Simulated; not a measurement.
Input:

SiO2:
```
CELL_PARAMETERS angstrom
      4.94920     0.00000     0.00000
     -2.47460     4.28613     0.00000
      0.00000     0.00000     5.44188
ATOMIC_POSITIONS crystal
  Si 0.52964 0.52964 0.00000
  Si 0.47036 0.00000 0.33333
  Si 0.00000 0.47036 0.66667
  O  0.26694 0.41251 0.78550
  O  0.58749 0.85443 0.11884
  O  0.14557 0.73306 0.45217
  O  0.41251 0.26694 0.21450
  O  0.85443 0.58749 0.88116
  O  0.73306 0.14557 0.54783
```

This is the PBEsol-relaxed structure. Cartesian axes are those of the cell as given.

Problem. All from the unnamed program at the PBEsol level (PAW), unless another level is named. Estimate the piezoelectric stress constants (proper, relaxed ions, C/m²).

Solution. e11 = 0.17, e12 = e26 = -0.17, e14 = -0.04, e25 = 0.04.

Problem. Predict the Young's modulus.

Solution. 84.0 GPa.

Space group P3_121. The PBEsol relaxation kept the symmetry of its start.

Potentials: the earlier of the program's two PAW sets. The files were generated under PBE; for other functionals the program regenerates the frozen cores, and for LDA and PBEsol the local potential too.
